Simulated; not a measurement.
## Formation energy of RaMg₃ (AuCu3-type structure)

Level of theory: DFT, PBEsol, scalar-relativistic, no spin polarisation; plane waves to 600 eV with PAW datasets, 6×6×6 k-mesh, Gaussian smearing of 0.05 eV; PAW files: the program's generated set soft_2.

The start was a prototype's sites filled with these elements, not a measured cell.

It takes space group Pm-3m (No. 221, cubic). The conventional cell has a = 5.140 Å, b = 5.140 Å, c = 5.140 Å, α = 90.00°, β = 90.00°, γ = 90.00°. Ra (site symmetry m-3m) has 12 Mg at 3.63 Å as nearest neighbours. Mg (site symmetry 4/mmm) is surrounded by 4 Ra at 3.63 Å and 8 Mg at 3.63 Å. (Shells end 15 % past the nearest neighbour.)

The elements were computed in their standard states with the same datasets, cutoff and functional (metals past bismuth relaxed, though not below 94.5 % of their measured volumes, the rest of the way estimated from pressure and bulk modulus). Absolute energies hang on the potentials; compare differences alone.

Energy of the relaxed cell (4 atoms, smearing extrapolated to zero): -20920.863 eV. Elements, in eV/atom: Ra -15185.392, Mg -1912.049.

What is the formation energy?

[-20920.863 − (1 × -15185.392 + 3 × -1912.049)] / 4 = 0.17 eV/atom, or 16 kJ per mole of atoms.

The value is for 0 K, without zero-point energy. A positive value means that this structure is unstable even against the elements at this level.

The equation of state has an unusual shape (B0′ outside 2.8 to 7.5), so B0 is less sure. These numbers lack spin–orbit coupling.

Cost: 5 of the runs behind this (PBEsol single point; inputs of 4 atoms) needed 7.3 to 30 s of wall time each (median 8.7 s), on 4 threads (processor not recorded). The program was a development build.
